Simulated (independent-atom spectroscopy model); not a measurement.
Simulated: angle-resolved photoelectron peak ratio of a uniform film on a substrate, with effective attenuation lengths from TPP-2M inelastic mean free paths (nominal band gaps) corrected for elastic scattering by the single-scattering albedo, Dirac-Hartree-Slater cross sections, magic-angle geometry in the dipole approximation. Angles are from the surface normal. Film ZrO₂ (5.64 g/cm³) on Si (2.33 g/cm³), photon energy 5414.7 eV, peaks Zr 2p3/2 (film) and Si 1s (substrate).

Attenuation lengths: 4.43 nm for the film peak in the film, 4.90 nm for the substrate peak in the film and 6.42 nm in the substrate.

Question: The model is R = R∞·[1 − exp(−d/(L_f cos θ))]/exp(−d/(L_s cos θ)), with L_f and L_s the lengths of the film and substrate peaks in the film, and R∞ = 1.008 the ratio of the two bulk signals. How thick is the film?

```tsv
emission angle (°)	film/substrate ratio
0	0.0871
10	0.0885
20	0.0929
30	0.101
40	0.115
45	0.125
50	0.138
55	0.156
```

Answer: d = 0.37 nm. At normal emission 1 − exp(−d/L_f) = 0.0801 and exp(−d/L_s) = 0.927, which gives R ≈ 0.0871.
